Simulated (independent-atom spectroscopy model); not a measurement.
# Angle-resolved photoemission from 5.6 nm InSb on GaAs

Calculated: angle-resolved photoelectron peak ratio of a uniform film on a substrate, with effective attenuation lengths from TPP-2M inelastic mean free paths (nominal band gaps) corrected for elastic scattering by the single-scattering albedo, Dirac-Hartree-Slater cross sections, magic-angle geometry in the dipole approximation. Angles are from the surface normal. Film InSb (5.74 g/cm³) on GaAs (5.32 g/cm³), photon energy 9251.7 eV, peaks Sb 2p3/2 (film) and As 2s (substrate).

Attenuation lengths: 8.30 nm for the film peak in the film, 12.0 nm for the substrate peak in the film and 11.0 nm in the substrate.

The ratio is R = R∞·[1 − exp(−d/(L_f cos θ))]/exp(−d/(L_s cos θ)), with L_f and L_s the first two lengths and R∞ = 2.478 the ratio of the bulk signals, which holds the third.

```
emission angle (°)  film/substrate ratio
                 0                  1.94
                10                  1.97
                20                  2.08
                30                  2.30
                40                  2.66
                45                  2.94
                50                  3.32
                55                  3.86
```
